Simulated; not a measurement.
Simulated. Plane-wave DFT: an element X is put into a periodic supercell of the crystal below and the atoms relax. X is one of the candidates, and is told by the neutral defect's formation energy over the elements (uncorrected), its moments where the run had spin, and its relaxed neighbours, eight at most.

```
cell
1.0
     2.1868   -4.6506    0.0000
     2.1868    4.6506    0.0000
     0.0000    0.0000    5.2305
Gd Ru C
2 2 4
Direct
  0.1835 0.8165 0.2500
  0.8165 0.1835 0.7500
  0.5000 0.5000 0.0000
  0.5000 0.5000 0.5000
  0.9266 0.7587 0.7500
  0.7587 0.9266 0.2500
  0.0734 0.2413 0.2500
  0.2413 0.0734 0.7500
```

| quantity | value |
| --- | --- |
| host atoms in supercell | 24 |
| functional | PBE |
| wave cutoff | 420 eV |
| k mesh | 4, 3, 3 |
| k shift | 0.5, 0, 0 mesh steps |
| gaussian smearing | 0.05 eV |
| start displacement | 0 angstrom |
| electrons started on | no chosen atoms |
| candidate elements | Ca, Sc, Y, La, Eu, Yb |
| found formation energy | 0.239 eV |
| found moment change of cell | -6.47 muB |
| found absolute moment of cell | 36.18 muB |
| found largest move from host sites | 0.077 angstrom |
| found added atom moment | 0.02 muB |

```
supercell vector  supercell times a (host cell vectors)  supercell times b (host cell vectors)  supercell times c (host cell vectors)
               A                                      1                                      1                                      1
               B                                     -1                                      0                                      1
               C                                      0                                     -1                                      1
```

```
change element  change kind  change place a (host cell vectors)  change place b (host cell vectors)  change place c (host cell vectors)
             X        on Gd                              0.1835                             -0.1835                                1.25
```

```
found neighbour element  found neighbour distance (angstrom)
                      C                                2.646
                      C                                2.646
                      C                                  2.7
                      C                                  2.7
                      C                                2.873
                      C                                2.873
                      C                                2.901
                      C                                2.901
```

Problem. Which element is X?

Solution. La.

Caveats: Gd without a U keeps its half-filled shell, but its 4f levels lie too near the Fermi level; the atoms kept the symmetry of the start, so a distorted state could lie lower; open f or d shells may hold a state above the lowest; the supercell is small.

Wall times: PBE single point (24 atoms), 9.6 s; PBE cell relaxation (8 atoms), 26 s; PBE relaxation (24 atoms), 86 s. They ran on 8 threads of AMD EPYC 9R45 (Zen 5). Launch command: `dft run input.yaml --threads 8 --pin off --max-ram 14336MiB --backend cpu --events-out ev --progress --plain --runs-dir out`. The times give a sense of scale, and aren't a controlled comparison. The machines were shared, so the times are rough. The program was a development build.
